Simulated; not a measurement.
In plane-wave PAW PBEsol, Ti2AlN in the hexagonal phase (P6_3/mmc; Ti on 4f, Al on 2d, N on 2a) relaxes to a = 2.966 Å, c = 13.521 Å. N has 6 nearest neighbours from 2.06 Å (octahedral). Its formation energy from the elements is -1.28 eV/atom, with no fitted shifts.

Electronic character: metallic (no gap).

The bulk modulus is 164 GPa. The relaxed-ion elastic constants in GPa are C11 = 328, C12 = 74.7, C13 = 93.3, C33 = 306, C44 = 136. The elastic constants imply a Debye temperature near 749 K. The highest mode at Γ lies at 617 cm^-1.

The first step of the workflow began from a Materials Project structure, measured or hypothetical; the Crystallography Open Database copy checked does not list it. Its standing as an ambient phase is unchecked. The PBEsol relaxation kept the symmetry of its start; of distortions, only those at the zone centre were tested. No spin polarisation was allowed. As this level gives no gap, shear constants depend on the k-mesh and smearing (Fermi–Dirac, 0.1 eV here). As this level gives no gap, phonon frequencies hold no LO–TO term and depend on the k-mesh and smearing (Fermi–Dirac, 0.1 eV here). The references are the lowest solids computed at this level, not always the standard phases (solids in place of the gases).

Potentials: the earlier of the program's two PAW sets. The files were generated under PBE; for other functionals the program regenerates the frozen cores, and for LDA and PBEsol the local potential too.
